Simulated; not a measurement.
Li₃Bi in space group Fm-3m (No. 225; Li on 8c, Li on 4b, Bi on 4a) at seven volumes, DFT-r²SCAN with PAW potentials, scaled uniformly. One row is withheld.

```csv
V (Å³/atom),P (GPa)
17.113,?
17.677,2.08
18.241,0.97
18.805,0.01
19.369,-0.82
19.933,-1.54
20.498,-2.16
```

**Question.** Fit the shown pressures and predict the withheld one.

**Answer.** Third-order Birch–Murnaghan: P = (3/2)B₀(x^(7/2) − x^(5/2))[1 + (3/4)(B′ − 4)(x − 1)] with x = (V₀/V)^(2/3). Least squares on the six rows gives V₀ = 18.811 Å³/atom, B₀ = 29.69 GPa, B′ = 3.85. At V = 17.113, x = 1.0651 and P = 3.37 GPa. The run itself gave 3.37 GPa.

The first step of the workflow began from a Materials Project structure, measured or hypothetical; the Crystallography Open Database copy checked does not list it. With Li and Bi taken as one species the cell has the higher symmetry Im-3m, so it may be an ordered model of a mixed-site phase. Its standing as an ambient phase is unchecked. The cell was relaxed with r²SCAN under the symmetry of its start; its stability against distortions is not shown here. Scalar-relativistic: spin–orbit coupling is off unless named, which matters more the heavier the elements.

Potentials: the later of the program's two PAW sets.
